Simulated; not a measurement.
KTaO$_{3}$:
```xyz
5
Lattice="4.0244 0.0000 0.0000 0.0000 4.0244 0.0000 0.0000 0.0000 4.0244" Properties=species:S:1:pos:R:3 pbc="T T T"
K      0.0000     0.0000     0.0000
Ta     2.0122     2.0122     2.0122
O      0.0000     2.0122     2.0122
O      2.0122     2.0122     0.0000
O      2.0122     0.0000     2.0122
```

This is the PBE-relaxed structure.

### Question
All from DFT-PBE with PAW potentials, unless another level is named. Estimate the formation energy from the elements (no fitted shifts).

### Answer
-2.64 eV/atom.

### Question
Next, the electron effective mass, band 1 of 3 at the edge?

### Answer
6.7 along [100], 0.61 along [110], 0.47 along [111] (mₑ).

### Question
Next, the conduction-band minimum?

### Answer
at Γ.

### Question
Predict the weight of the conduction-edge state by species (Voronoi cells).

### Answer
Ta 69 %, O 29 %, K 2 %.

Space group Pm-3m (cubic perovskite). Symmetry was held in the PBE relaxation. The run is not spin-polarised. The references are the lowest solids computed at this level, not always the standard phases (solids in place of the gases). Scalar-relativistic: spin–orbit coupling is off unless named, which matters more the heavier the elements.

Potentials: the later of the program's two PAW sets.

Edges and masses are those of Kohn–Sham bands, whose gap is no quasiparticle gap.
